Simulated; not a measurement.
All numbers below come from DFT PBE, scalar-relativistic, plane waves, PAW, and for the lanthanide a 4f-in-core norm-conserving potential. All cells share a 660 eV cutoff and Γ-centred k meshes spaced about 0.3 Å⁻¹ or finer (0.25 for metals, 2π included). No spin polarisation.

A search for Nd2CdC2 relaxed 20 candidates briefly (structure types from databases with the species swapped and random cells on Wyckoff sites, of up to 10 atoms) and refined the best few, then tested the leader with random kicks.

Energies over the elements count from the elements' standard structures at the same level, with no fitted energy shifts.

Question: Which structure came out lowest?

Answer: Space group P2_1 (No. 4), monoclinic, a = 3.834 Å, b = 6.929 Å, c = 7.612 Å, β = 100.7°. Around Nd on its first site lie 4 C at 2.60–2.76 Å, 3 Cd at 3.04–3.22 Å and 1 C at 3.07 Å; Nd on its second site is surrounded by 4 C at 2.67–2.75 Å, 1 C at 2.94 Å, 2 Cd at 2.99–3.05 Å and 2 Cd at 3.29–3.44 Å; around Cd lie 1 C at 2.61 Å, 7 Nd at 2.99–3.44 Å and 1 C at 3.05 Å; C on its first site has 1 C at 1.36 Å, 1 Cd at 2.61 Å, 3 Nd at 2.69–2.76 Å, 2 Nd at 2.94–3.07 Å and 1 Cd at 3.05 Å; C on its second site is surrounded by 1 C at 1.36 Å and 5 Nd at 2.60–2.75 Å. It came from a cell built on the sites of a database cell of Ce2CdPt2 (Cmmm), after a further fall when its atoms were moved at random. Its energy over the elements is −0.10 eV/atom, and it has no gap on the mesh. Its phonons weren't computed.

```xyz
10
Lattice="3.8335 0.0000 0.0000 0.0000 6.9288 0.0000 -1.4181 0.0000 7.4785" Properties=species:S:1:pos:R:3 pbc="T T T"
Nd    2.8924    5.5400    0.4314
Nd   -0.4213    4.8611    4.4754
Nd    2.8367    1.3967    3.0031
Nd   -0.4770    2.0756    7.0471
Cd    1.1207    3.7712    2.1559
Cd    1.2947    0.3068    5.3227
C     1.6761    2.8729    5.0120
C     0.7393    6.3373    2.4665
C     0.9776    0.2768    1.4516
C     1.4379    3.7412    6.0269
```

It is the lowest that this search found, not a proven ground state; larger cells weren't tried, and a mixture of other phases may lie lower. The reference form of C is held partly by dispersion forces, which this level lacks. The runs of the search kept here took about 250 CPU minutes on Arm Neoverse V2, a shared host. Some types were kept out of the candidates beforehand, so the set may lack a known form.

The lanthanide is trivalent by construction, without f bands, f moments or other valences. The reference runs of the other elements, and any phases without the lanthanide, used 420 eV, which shifts energies against them by under 10 meV/atom. The lanthanide's reference is the lowest of its hcp, dhcp and fcc cells.
